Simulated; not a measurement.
**Property card for RbHoSe$_{2}$**

RbHoSe2:
```yaml
crystal:
  lattice:
    - [2.08805, 1.20554, 7.82891]
    - [-2.08805, 1.20554, 7.82891]
    - [0.00000, -2.41107, 7.82891]
  atoms:
    - { symbol: Se, position: [0.23178, 0.23178, 0.23178], spin: 0.1 }
    - { symbol: Se, position: [0.76822, 0.76822, 0.76822], spin: 0.1 }
    - { symbol: Ho, position: [0.50000, 0.50000, 0.50000], spin: 3.7 }
    - { symbol: Rb, position: [0.00000, 0.00000, 0.00000] }
```

Space group R-3m (No. 166); conventional cell a = b = 4.176 Å, c = 23.487 Å, α = β = 90.00°, γ = 120.00°.

Method: the unnamed program at the PBEsol level (PAW). Geometry: relaxed at this level of theory. Other levels are named where they apply.

**Cell and energy**

```
Quantity             Result
---------------  ----------
Volume per atom    29.56 Å³
Density          5.73 g/cm³
```

**Electronic structure**

```
Item                                                                                    Result
--------------------------------------------------------------  ------------------------------
Band gap                                                                    0.23 eV (indirect)
Valence-band maximum                                                                      at Γ
Conduction-band minimum                                            at L (3 equivalent valleys)
Smallest direct gap on the standard path                                               0.56 eV
Weight of the conduction-edge state by species (Voronoi cells)                         Ho 99 %
Hole effective mass, band 1 of 2 at the edge                    0.70 along x, 2.0 along z (mₑ)
Hole effective mass, band 2 of 2 at the edge                    0.18 along x, 2.0 along z (mₑ)
Weight of the valence-edge state by species (Voronoi cells)                    Se 90 %, Ho 8 %
```

**Magnetism**

```
Item                                                     Result
----------------------------------------  ---------------------
Magnetic order                                    ferromagnetic
Net moment                                     1.00 μB per atom
```

**Charges**

```
Property                                                   Value
--------------------------------  ------------------------------
Bader charges                     Se -1.22, Ho +1.68, Rb +0.75 e
```

The measured cell (COD 4318776, doi:10.1021/ic020324j; 273 K, pressure taken as ambient) has 29.92 Å³ per atom; the computed volume differs by -1.2 %, which includes thermal expansion and zero-point motion.

The workflow started from an entry of the Crystallography Open Database (COD, 273 K). Whether it is the stable phase at ambient conditions was not checked. Symmetry was held in the PBEsol relaxation; its stability against distortions is not shown here. Magnetic state: ferromagnetic, the only order run, not a proven ground state. The cell computed holds one magnetic atom, so no antiferromagnetic order was within reach. Caveat: open 4f shells can settle in a state that is not the lowest. No Hubbard U is applied. Spin–orbit coupling is left out wherever it is not named.

Potentials: the later of the program's two PAW sets.
